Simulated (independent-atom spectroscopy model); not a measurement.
## Data sheet for GdSe₂ from an independent-atom model

Density 7.451 g/cm³ (from a DFT-relaxed cell); formula mass 315 g/mol; mass fractions Gd 49.9 %, Se 50.1 %.

**Photon attenuation.** Mixture-rule values, computed from tabulated elemental coefficients (Elam et al. 2002): photoabsorption, coherent and incoherent scattering.

```
hν (keV)  μ/ρ (cm²/g)  half-value layer (mm)  photo (%)  coherent (%)  incoherent (%)
     2.1         2867               0.000324       99.8           0.2             0.0
    4.09        549.1                0.00169       99.0           1.0             0.0
      15        98.32                0.00946       98.2           1.7             0.1
      20        45.90                 0.0203       97.2           2.6             0.2
      40        7.052                  0.132       92.2           6.3             1.5
   59.54        7.180                  0.130       95.1           3.3             1.6
   122.1        1.126                  0.827       84.2           6.1             9.6
   140.5       0.7989                   1.16       80.0           6.7            13.3
     541      0.09102                   10.2       18.7           4.7            76.7
```

**Photoelectron survey.** Peak areas are calculated for a homogeneous solid (computed cross sections, dipole angular factors, TPP-2M paths, tabulated binding energies of the elements, no chemical shifts). The TPP-2M gap parameter is set to 0, which shortens the paths if the solid is an insulator. Listed are full shells bound by more than 14 eV, with kinetic energy above 150 eV and area above 1 % of the strongest (a doublet is listed only if both partners pass the cuts on binding and kinetic energy, and then whole if its stronger partner passes 1 %); Auger lines and the 2s levels of N, O and F are left out, and shallow levels are bands in real solids.

Conditions: photon energy 1486.7 eV, 90° between source and analyser.

```
binding energy (eV)  assignment  relative intensity
               20.0       Gd 5p                 6.9
               36.0       Gd 5s                 2.4
               54.6    Se 3d5/2                19.3
               55.5    Se 3d3/2                13.3
              142.6       Gd 4d                73.9
              160.7    Se 3p3/2                44.5
              166.5    Se 3p1/2                22.9
              229.6       Se 3s                22.0
              271.0    Gd 4p3/2                27.1
              286.0    Gd 4p1/2                12.2
              378.6       Gd 4s                10.5
             1189.6    Gd 3d5/2               100.0
             1221.9    Gd 3d3/2                63.2
```

**Electron-excited X-ray lines.** Simulated for a thin foil from relativistic binary-encounter-Bethe cross sections with tabulated yields, Coster-Kronig feeding and branching; no absorption or detector response. Only a fixed set of main lines is modelled (Kα, Kβ; from Sc Lℓ, Lη, Lα, Lβ1-4,6,15, Lγ1-3; from Gd Mα and Mβ, which are rough), and Siegbahn partners within 80 eV are merged at their weighted mean. Lines under 0.5 % are left out.

Conditions: 200 keV beam, spectrum up to 40 keV.

```tsv
energy (keV)	assignment	relative intensity
1.185	Gd Mα1,2	27.1
1.204	Se Lℓ	4.5
1.217	Gd Mβ	10.8
1.245	Se Lη	1.7
1.379	Se Lα1,2	100.0
1.419	Se Lβ1	42.8
1.490	Se Lβ3,4	5.9
5.362	Gd Lℓ	1.9
6.050	Gd Lη	0.57
6.054	Gd Lα1,2	46.8
6.687	Gd Lβ4	4.1
6.713	Gd Lβ1	21.0
6.832	Gd Lβ3	5.8
7.102	Gd Lβ2,15	7.9
7.790	Gd Lγ1	3.7
8.098	Gd Lγ2,3	2.4
11.208	Se Kα1,2	75.6
12.494	Se Kβ1,3	11.3
12.652	Se Kβ2	0.62
```

**Electron mean free paths.** Computed with TPP-2M (inelastic) and free-atom Dirac partial waves (elastic, transport); the effective attenuation length for overlayers is L = λ(1 − 0.738 ω) with albedo ω = λ/(λ + λ_tr). The TPP-2M gap parameter is set to 0, which shortens the paths if the solid is an insulator. Both formulas are extrapolated above 2 keV.

TPP-2M valence count per formula unit: 21; free-electron plasmon energy 20.3 eV.

| energy (eV) | inelastic λ (nm) | elastic (nm) | transport (nm) | albedo | attenuation length (nm) |
| --- | --- | --- | --- | --- | --- |
| 100 | 0.494 | 0.308 | 1.49 | 0.250 | 0.403 |
| 300 | 0.815 | 0.535 | 1.76 | 0.317 | 0.624 |
| 500 | 1.14 | 0.685 | 2.47 | 0.315 | 0.872 |
| 1370 | 2.38 | 1.15 | 7.08 | 0.252 | 1.94 |
| 1400 | 2.42 | 1.17 | 7.26 | 0.250 | 1.97 |
| 1570 | 2.65 | 1.24 | 8.35 | 0.241 | 2.18 |
| 3000 | 4.43 | 1.79 | 19.5 | 0.185 | 3.82 |
| 8000 | 9.96 | 3.27 | 81.1 | 0.109 | 9.15 |
